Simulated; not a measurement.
Input:

Input:
```yaml
crystal:
  lattice:
    - [-2.9297335346, 4.7419158259, 2.9190465546]
    - [2.9297335346, -4.7419158259, 2.9190465546]
    - [2.9297335346, 4.7419158259, -2.9190465546]
  atoms:
    - { symbol: Si, position: [0.25, 0.25, 0.0] }
    - { symbol: Si, position: [0.75, 0.75, 0.0] }
    - { symbol: Se, position: [0.8736652549, 0.2226612837, 0.0963265386] }
    - { symbol: Se, position: [0.1263347451, 0.7773387163, 0.9036734614] }
    - { symbol: Se, position: [0.6263347451, 0.7226612837, 0.3489960288] }
    - { symbol: Se, position: [0.3736652549, 0.2773387163, 0.6510039712] }
kpoints:
  mp_grid: { grid: [7, 7, 7] }
hamiltonian:
  xc: pbe
  dispersion: d3bj
  pseudopotentials: { kind: paw }
scf:
  occupations: { method: fixed }
phonons:
  method: dfpt
  response_accuracy: low
  eigenvectors: true
  rigid_motions: translations
  dielectric: true
```

Output (shortened):

```
Pseudopotential: Si, paw, valence charge 4
Pseudopotential: Se, paw, valence charge 16
Functional definition: PBE
Crystal: 6 atoms, lattice volume = 162.212 Å³
Basis set: ecut = 420 eV, 3183 PW (Γ), exchange–correlation on 96×96×96 points (8 copies of the dense FFT grid, shifted against one another)
Bands: 44, of which v1, the nominal top of the filled ones, is band 36 counted from 1 (35 counted from 0)
Symmetry: 8 space group operations
k-points: 172 of 343 (irreducible under 1 space group operation, time reversal used)
SCF iter   1: F=—  HF=-23152.181304 eV  |F-HF|=—  |Δ(HF+E_count)|=         —  Δρ=1.25e-3  dr2=2.65e-3  ethr=1.77e-3  ⟨swp⟩=4.6  Hψ=25890  notcnv=0  defer=1012
preconditioner: auto → Resta (q_TF=auto, 2.383 Å⁻¹)
SCF iter   2: F=—  HF=-23152.182226 eV  |F-HF|=—  |Δ(HF+E_count)|=   9.21e-4  Δρ=6.77e-4  dr2=7.18e-4  ethr=3.68e-6  ⟨swp⟩=2.2  Hψ=11260  notcnv=0  defer=1032
SCF iter   3: F=—  HF=-23152.182748 eV  |F-HF|=—  |Δ(HF+E_count)|=   5.22e-4  Δρ=1.47e-4  dr2=6.22e-5  ethr=9.97e-7  ⟨swp⟩=2.0  Hψ=10116  notcnv=0  defer=1032
SCF iter   4: F=—  HF=-23152.182754 eV  |F-HF|=—  |Δ(HF+E_count)|=   5.57e-6  Δρ=5.96e-5  dr2=7.34e-6  ethr=8.64e-8  ⟨swp⟩=2.0  Hψ=8991  notcnv=0  defer=883
SCF iter   5: F=—  HF=-23152.182762 eV  |F-HF|=—  |Δ(HF+E_count)|=   8.44e-6  Δρ=1.31e-5  dr2=5.78e-7  ethr=1.02e-8  ⟨swp⟩=2.0  Hψ=9770  notcnv=0  defer=623
SCF iter   6: F=—  HF=-23152.182807 eV  |F-HF|=—  |Δ(HF+E_count)|=   4.45e-5  Δρ=3.68e-6  dr2=3.22e-8  ethr=8.03e-10  ⟨swp⟩=2.0  Hψ=9787  notcnv=0  defer=569
SCF iter   7: F=—  HF=-23152.182807 eV  |F-HF|=—  |Δ(HF+E_count)|=   4.26e-8  Δρ=1.60e-6  dr2=8.66e-9  ethr=4.47e-11  ⟨swp⟩=2.0  Hψ=13212  notcnv=0  defer=569
SCF iter   8: F=—  HF=-23152.182807 eV  |F-HF|=—  |Δ(HF+E_count)|=   3.02e-9  Δρ=5.72e-7  dr2=6.71e-10  ethr=1.20e-11  ⟨swp⟩=2.0  Hψ=13212  notcnv=0  defer=569
SCF iter   9: F=-23152.182807 eV  HF=-23152.182807 eV  |F-HF|=2.18e-11  |Δ(HF+E_count)|=   1.21e-9  Δρ=9.56e-8  dr2=1.82e-11  ethr=1.00e-12  ⟨swp⟩=13.4  Hψ=46884  notcnv=0
SCF 1 converged in 9 iterations: F = -23152.182807 eV  dr2 = 1.82e-11
NSCF: frozen V_eff on 12 k-points
DFPT response loops at Γ: preconditioner auto → Resta (q_TF=auto, 2.383 Å⁻¹)  ε∞=6.2 (no band partly filled) …
── the response to a field inside a basis, on 8×8×8 k-points: an SCF that follows is theirs, and a resumed run solves both again ──
Crystal: 6 atoms, lattice volume = 162.212 Å³
Bands: 37, of which v1, the nominal top of the filled ones, is band 36 counted from 1 (35 counted from 0)
k-points: 94 of 512
SCF iter   1: F=—  HF=-23152.137794 eV  |F-HF|=—  |Δ(HF+E_count)|=         —  Δρ=1.33e-4  dr2=1.05e-5  ethr=1.00e-1
preconditioner: auto → Resta (q_TF=auto, 2.383 Å⁻¹)
SCF iter   2: F=—  HF=-23152.137810 eV  |F-HF|=—  |Δ(HF+E_count)|=   1.53e-5  Δρ=7.47e-5  dr2=3.60e-6  ethr=1.45e-8
SCF iter   3: F=—  HF=-23152.137817 eV  |F-HF|=—  |Δ(HF+E_count)|=   7.11e-6  Δρ=7.88e-6  dr2=1.15e-7  ethr=5.00e-9
SCF iter   4: F=-23152.137817 eV  HF=-23152.137817 eV  |F-HF|=3.50e-8  |Δ(HF+E_count)|=   4.80e-8  Δρ=3.52e-6  dr2=2.21e-8  ethr=1.60e-10
SCF 1 converged in 4 iterations: F = -23152.137817 eV  dr2 = 2.21e-8
DFPT response loops at Γ: mixed as the last ones told, above
SCF converged after 9 iterations
Free energy (F): -23152.182807 eV
Harris-Foulkes:  -23152.182807 eV  (|F-HF|=2.18e-11)
Internal energy: -23152.182807 eV  (E = F + TS)
E sigma→0 (E₀):  -23152.182807 eV
Fermi energy:    5.177017 eV
--- Per-component energies (eV) ---
  E_band       = -1685.424474
  E_kinetic    = 557.846050
  E_local      = -11040.413596  (includes V_loc(G=0)·N_el)
  E_nonlocal   = -2333.382004
  E_hartree    = 5372.883127
  E_xc         = -528.153160
  E_vxc        = -487.258106  (∫ρ·V_xc dr)
  E_paw        = -8669.810365  (= ΣΔE_a)
  E_vpaw       = 872.019243  (= ΣTr[D̂ρ^β])
  E_aug_tail   = -0.002272  (compensation charges beyond the density's cutoff)
  E_ewald      = -6509.457236
  E_disp       = -1.693350  (pairwise vdW)
  E_smearing   =  0.000000  (= −TS)
  E_closure    =  0.000000  (closes the sum)
  Σ components = -23152.182807   (vs F -23152.182807, Δ=0.00e0)
  [band-id]    e_kinetic+e_local+e_nonlocal+2·e_hartree+e_vxc+e_vpaw+e_augmentation_tail = -1685.424432   (vs E_band -1685.424474, Δ=4.16e-5)
--- Band table (eV; the first three rows and the last of 172) ---
  k-point 0: bands = ["-41.8861", "-41.8857", "-41.8856", "-41.8853", "-41.8794", "-41.8793", "-41.8786", "-41.8785", "-41.7550", "-41.7549", "-41.7548", "-41.7545", "-41.7269", "-41.7268", "-41.7267", "-41.7266", "-41.6994", "-41.6993", "-41.6990", …
  k-point 1: bands = ["-41.8862", "-41.8856", "-41.8855", "-41.8853", "-41.8794", "-41.8793", "-41.8786", "-41.8785", "-41.7550", "-41.7549", "-41.7548", "-41.7545", "-41.7269", "-41.7268", "-41.7267", "-41.7266", "-41.6994", "-41.6993", "-41.6989", …
  k-point 2: bands = ["-41.8862", "-41.8856", "-41.8855", "-41.8853", "-41.8794", "-41.8793", "-41.8785", "-41.8785", "-41.7550", "-41.7549", "-41.7547", "-41.7545", "-41.7269", "-41.7269", "-41.7267", "-41.7266", "-41.6993", "-41.6993", "-41.6989", …
  k-point 171: bands = ["-41.8861", "-41.8856", "-41.8856", "-41.8854", "-41.8794", "-41.8793", "-41.8785", "-41.8785", "-41.7549", "-41.7549", "-41.7548", "-41.7546", "-41.7269", "-41.7269", "-41.7267", "-41.7266", "-41.6993", "-41.6993", "-41.6989", …
--- Phonons (Γ-DFPT): 6 representative perturbations + reference, on 172 of 343 k-points (Σ response iterations 18) ---
  ASR residual: 8.848e-5 → 0.000e0 eV/Å²; symmetrization residual: 4.002e-5 eV/Å²
  pairwise dispersion correction: d3bj (s6 = 1.0, s8 = 0.7875, a1 = 0.4289, a2_bohr = 4.4407), with the weights of each atom's references fixed at the …
  ASR residual per site (eV/Å²): 8.85e-5 8.85e-5 7.94e-5 7.94e-5 7.94e-5 7.94e-5
  Γ frequencies (cm⁻¹): 0.00 0.00 0.00 55.74 85.56 103.41 106.98 113.07 115.65 192.53 198.92 234.45 331.43 343.67 365.00 436.04 450.68 493.02
  ε∞ (high-frequency dielectric tensor):
        4.637286     0.000000     0.000000
        0.000000     5.102857     0.000000
        0.000000     0.000000     6.991489
  ε⁰ (static dielectric tensor: ions relaxed, cell fixed):
        4.945033     0.000000     0.000000
        0.000000     5.405327     0.000000
        0.000000     0.000000    10.513424
  ε⁰ − ε∞ (ionic part):
        0.307746     0.000000     0.000000
        0.000000     0.302470     0.000000
        0.000000     0.000000     3.521935
  softest optical mode at Γ: 55.74 cm⁻¹; the repairs (sum rule, projections) moved no ω² at Γ by more than (2.81 cm⁻¹)²
  Born effective charges Z* (e; rows j = field, columns β = displacement):
    site 0:
         1.33705    0.00000    0.00000
         0.00000    1.38403    0.00000
         0.00000    0.00000    4.29434
    site 1:
         1.33705    0.00000    0.00000
         0.00000    1.38403    0.00000
         0.00000    0.00000    4.29434
    site 2:
        -0.66852    0.23139    0.00000
         0.36243   -0.69202    0.00000
         0.00000    0.00000   -2.14717
    site 3:
        -0.66852    0.23139    0.00000
         0.36243   -0.69202    0.00000
         0.00000    0.00000   -2.14717
    site 4:
        -0.66852   -0.23139    0.00000
        -0.36243   -0.69202    0.00000
         0.00000    0.00000   -2.14717
    site 5:
        -0.66852   -0.23139    0.00000
        -0.36243   -0.69202    0.00000
         0.00000    0.00000   -2.14717
  Z* charge neutrality: 1.358e-2 e pre-enforcement
  solved inside a basis spanned on kpoints, on 8×8×8 k-points, its susceptibility summed on 10×12×10: ε∞ is read to err by 2.2e-2, Z* by 2.2e-2 e (field_mesh …
  optical modes at Γ without the LO–TO term, one row a degenerate level:
      ω (cm⁻¹)  modes    IR ((D/Å)²/amu)
         55.74      1             0.0000
         85.56      1             0.0000
        103.41      1             0.0685
        106.98      1             0.0000
        113.07      1             0.0000
        115.65      1             0.0389
        192.53      1             0.0000
        198.92      1             0.0000
        234.45      1             0.0000
        331.43      1             0.0000
        343.67      1             0.0000
        365.00      1            35.6853
        436.04      1             3.8213
        450.68      1             3.4534
        493.02      1             0.0000
  optical modes at Γ + LO–TO along q̂ = [1.0000, 0.0000, 0.0000]:
      ω (cm⁻¹)  modes    IR ((D/Å)²/amu)
         55.74      1             0.0000
         85.56      1             0.0000
        104.30      1             0.0620
        106.98      1             0.0000
        113.07      1             0.0000
        115.65      1             0.0389
        192.53      1             0.0000
        198.92      1             0.0000
        234.45      1             0.0000
        331.43      1             0.0000
        343.67      1             0.0000
        365.00      1            35.6853
        436.04      1             3.8213
        461.43      1             3.4599
        493.02      1             0.0000
  optical modes at Γ + LO–TO along q̂ = [0.0000, 1.0000, 0.0000]:
      ω (cm⁻¹)  modes    IR ((D/Å)²/amu)
         55.74      1             0.0000
         85.56      1             0.0000
        103.41      1             0.0685
        106.98      1             0.0000
        113.07      1             0.0000
        116.06      1             0.0349
        192.53      1             0.0000
        198.92      1             0.0000
        234.45      1             0.0000
        331.43      1             0.0000
        343.67      1             0.0000
        365.00      1            35.6853
        447.20      1             3.8253
        450.68      1             3.4534
        493.02      1             0.0000
  optical modes at Γ + LO–TO along q̂ = [0.0000, 0.0000, 1.0000]:
      ω (cm⁻¹)  modes    IR ((D/Å)²/amu)
         55.74      1             0.0000
         85.56      1             0.0000
        103.41      1             0.0685
        106.98      1             0.0000
        113.07      1             0.0000
        115.65      1             0.0389
        192.53      1             0.0000
        198.92      1             0.0000
        234.45      1             0.0000
        331.43      1             0.0000
        343.67      1             0.0000
        436.04      1             3.8213
        447.59      1            35.6853
        450.68      1             3.4534
        493.02      1             0.0000
```

Cost: roughly 40 core-minutes on shared cores.

Space group Ibam. Symmetry was held in the PBE+D3(BJ) relaxation; of distortions, only those at the zone centre were tested. Spin–orbit coupling is left out wherever it is not named.

Potentials: the later of the program's two PAW sets.

The program is a plane-wave DFT code.
